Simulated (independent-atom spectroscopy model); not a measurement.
Angle-resolved photoemission from 8 nm GaP on Si

Simulated: angle-resolved photoelectron peak ratio of a uniform film on a substrate, with effective attenuation lengths from TPP-2M inelastic mean free paths (nominal band gaps) corrected for elastic scattering by the single-scattering albedo, Dirac-Hartree-Slater cross sections, magic-angle geometry in the dipole approximation. Angles are from the surface normal. Film GaP (3.98 g/cm³) on Si (2.33 g/cm³), photon energy 9251.7 eV, peaks P 1s (film) and Si 1s (substrate).

Attenuation lengths: 10.7 nm for the film peak in the film, 11.1 nm for the substrate peak in the film and 12.1 nm in the substrate.

The ratio is R = R∞·[1 − exp(−d/(L_f cos θ))]/exp(−d/(L_s cos θ)), with L_f and L_s the first two lengths and R∞ = 0.5530 the ratio of the bulk signals, which holds the third.

```csv
emission angle (°),film/substrate ratio
0,0.598
10,0.611
20,0.652
30,0.734
40,0.882
45,0.998
50,1.16
55,1.41
```
